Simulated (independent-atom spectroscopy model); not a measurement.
Photoelectron survey of SiO₂

Material: SiO₂, density 2.2 g/cm³ (nominal value). Simulated without chemical shifts from Dirac-Slater cross sections, dipole angular factors and TPP-2M paths; analyser transmission is flat. The TPP-2M gap parameter is 9 eV. At this photon energy non-dipole terms are ignored and TPP-2M is extrapolated. Listed are full shells bound by more than 14 eV, with kinetic energy above 150 eV and area above 1 % of the strongest (a doublet is listed only if both partners pass the cuts on binding and kinetic energy, and then whole if its stronger partner passes 1 %); Auger lines and the 2s levels of N, O and F are left out, and shallow levels are bands in real solids.

Conditions: photon energy 9251.7 eV, 90° between source and analyser.

| binding energy (eV) | assignment | relative intensity |
| --- | --- | --- |
| 149.7 | Si 2s | 7.7 |
| 532.0 | O 1s | 22.7 |
| 1839.0 | Si 1s | 100.0 |

Q: How do the shares of the listed intensity compare with the atomic fractions?

A: Si: 82.6 % of the intensity, 33.3 % of the atoms; O: 17.4 % of the intensity, 66.7 % of the atoms. Subshell cross sections and mean free paths differ from peak to peak.
